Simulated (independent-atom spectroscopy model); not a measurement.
**CoB₂W₂: microprobe k-ratios**

Material: CoB₂W₂, density 14.516 g/cm³ (from a cell in the Crystallography Open Database). k-ratios are calculated against notional pure-element standards by Monte Carlo with 8000 tracks; absorption is included, secondary fluorescence is not, and H to Be give no line. Absorption of lines under 1 keV comes from tables that are poor there, so their k-ratios are uncertain by tens of per cent; lines near an edge of the matrix are ill-defined too.

Input settings:

```yaml
task: "epma"
elements: ["Co", "B", "W"]
counts: [1, 2, 2]
density: 14.516   # g/cm^3
beam_energy: 20.0   # keV
take_off_angle: 40   # deg
```

Beam 20 keV at normal incidence, take-off angle 40°.

```tsv
line	mass share (%)	k-ratio	k / mass fraction	escaping fraction	mean depth (nm)
Co Kα	13.1	0.144	1.10	0.93	160
B Kα	4.8	0.0229	0.47	0.06	220
W Lα	82.0	0.762	0.93	0.95	140
```

Run: 0.73 s of CPU time on 1 thread of Intel(R) Xeon(R) Processor @ 2.60GHz (shared host), peak memory 0.87 GiB. The time includes the standards where they had not yet been cached.
